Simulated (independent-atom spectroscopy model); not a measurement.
Calculated for a thin film: kinematic factor at the mean atomic weight, Rutherford cross section in the laboratory frame with L'Ecuyer screening, area = atoms × cross section. Energy loss, isotope splitting and nuclear resonances are left out, resolution is ideal, and atoms about as light as the ion give no peak. Conditions: 2 MeV ⁴He ions, scattering angle 160°.

Question: Which composition gives this spectrum?

```tsv
energy (keV)	relative intensity
1120	2.6
1790	54.2
1848	100.0
```

In this model the signal per atom, relative to the largest, is 0.0264 for the peak at 1120, 0.542 for the peak at 1790, 1.00 for the peak at 1848.

A. CeAl₇Au₃
B. CeAl₃Au
C. CeAl₂Au₂
D. CeAlAu

Answer: D. Assignments: 1120 Al, 1790 Ce, 1848 Au. Intensity over signal per atom gives Al 2.6/0.0264 ≈ 100, Ce 54.2/0.542 ≈ 100, Au 100.0/1.00 ≈ 100, in the ratio 1 : 1 : 1.
